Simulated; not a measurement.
SiOs (CsCl type, Pm-3m) at seven volumes, LDA (plane waves, PAW), scaled uniformly. One row is withheld.

```json
[
 {"V (Å³/atom)": "11.322", "P (GPa)": "37.63"},
 {"V (Å³/atom)": "11.695", "P (GPa)": "22.87"},
 {"V (Å³/atom)": "12.068", "P (GPa)": "10.41"},
 {"V (Å³/atom)": "12.441", "P (GPa)": "-0.01"},
 {"V (Å³/atom)": "12.815", "P (GPa)": "-8.67"},
 {"V (Å³/atom)": "13.188", "P (GPa)": "-16.06"},
 {"V (Å³/atom)": "13.561", "P (GPa)": "?"}
]
```

Fit the shown pressures and predict the withheld one.

P = (3/2)B₀(x^(7/2) − x^(5/2))[1 + (3/4)(B′ − 4)(x − 1)] with x = (V₀/V)^(2/3). Least squares on the six rows gives V₀ = 12.442 Å³/atom, B₀ = 317 GPa, B′ = 4.85. At V = 13.561, x = 0.9442 and P = -22.17 GPa. The run itself gave -22.44 GPa.

The first step of the workflow began from a Materials Project structure, measured or hypothetical; the Crystallography Open Database copy checked does not list it. COD files the formula under space group No. 198, so this cell is another polymorph or a model. Its standing as an ambient phase is unchecked. Symmetry was held in the LDA relaxation; its stability against distortions is not shown here. No spin polarisation was allowed. Scalar-relativistic: spin–orbit coupling is off unless named, which matters more the heavier the elements.

Potentials: the earlier of the program's two PAW sets. The files were generated under PBE; for other functionals the program regenerates the frozen cores, and for LDA and PBEsol the local potential too.
